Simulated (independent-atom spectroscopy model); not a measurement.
Simulated without chemical shifts from Dirac-Slater cross sections, dipole angular factors and TPP-2M paths; analyser transmission is flat. The TPP-2M gap parameter is set to 0, which shortens the paths if the solid is an insulator. At this photon energy non-dipole terms are ignored and TPP-2M is extrapolated. Listed are full shells bound by more than 14 eV, with kinetic energy above 150 eV and area above 1 % of the strongest (a doublet is listed only if both partners pass the cuts on binding and kinetic energy, and then whole if its stronger partner passes 1 %); Auger lines and the 2s levels of N, O and F are left out, and shallow levels are bands in real solids. Conditions: photon energy 2984.3 eV, 45° between source and analyser; density 3.349 g/cm³.

Q: Every element of the compound shows at least one peak. Which elements are present, and in what ratio?

```tsv
binding energy (eV)	relative intensity
18.0	1.3
35.5	6.9
37.6	3.7
52.7	9.6
63.2	4.2
88.6	1.7
91.3	6.2
200.0	6.3
202.0	3.2
227.9	21.9
231.1	15.2
270.0	11.5
394.0	43.7
411.6	23.3
506.3	20.8
532.0	48.6
706.8	44.0
719.9	23.1
844.6	32.7
1303.0	20.7
2520.0	100.0
2625.0	45.1
2822.0	26.3
```

In this model the signal per atom, relative to the largest, is 0.263 for the peak at 2822.0, 1.00 for the peak at 2520.0, 0.440 for the peak at 706.8, 0.413 for the peak at 1303.0, 0.121 for the peak at 532.0.

A: MgFe₂Mo₂Cl₂O₈. Assignments: 18.0 Cl 3s, 35.5 Mo 4p3/2, 37.6 Mo 4p1/2, 52.7 Fe 3p, 63.2 Mo 4s, 88.6 Mg 2s, 91.3 Fe 3s, 200.0 Cl 2p3/2, 202.0 Cl 2p1/2, 227.9 Mo 3d5/2, 231.1 Mo 3d3/2, 270.0 Cl 2s, 394.0 Mo 3p3/2, 411.6 Mo 3p1/2, 506.3 Mo 3s, 532.0 O 1s, 706.8 Fe 2p3/2, 719.9 Fe 2p1/2, 844.6 Fe 2s, 1303.0 Mg 1s, 2520.0 Mo 2p3/2, 2625.0 Mo 2p1/2, 2822.0 Cl 1s. Intensity over signal per atom gives Cl 26.3/0.263 ≈ 100, Mo 100.0/1.00 ≈ 100, Fe 44.0/0.440 ≈ 100, Mg 20.7/0.413 ≈ 50, O 48.6/0.121 ≈ 400, in the ratio 2 : 2 : 2 : 1 : 8.
